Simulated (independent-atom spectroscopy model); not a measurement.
## LaCoCu₁₂: electron backscattering and penetration

Material: LaCoCu₁₂, density 8.323 g/cm³ (from a DFT-relaxed cell). Monte Carlo simulation with 6000 electron tracks, free-atom Dirac elastic cross sections and the Joy-Luo stopping power; no straggling, secondaries or channelling.

Beam tilt 45° from the normal.

| beam (keV) | backscatter coefficient | mean exit energy / beam energy | depth holding 99 % of tracks (nm) | median deposition depth (nm) | radius holding 90 % of exits (nm) |
| --- | --- | --- | --- | --- | --- |
| 3 | 0.41 | 0.72 | 52 | 14 | 30 |
| 7 | 0.42 | 0.73 | 190 | 51 | 110 |
| 25 | 0.43 | 0.75 | 1500 | 430 | 930 |

Run: 0.83 s of CPU time on 1 thread of Intel(R) Xeon(R) Processor @ 2.60GHz (shared host), peak memory 0.87 GiB.
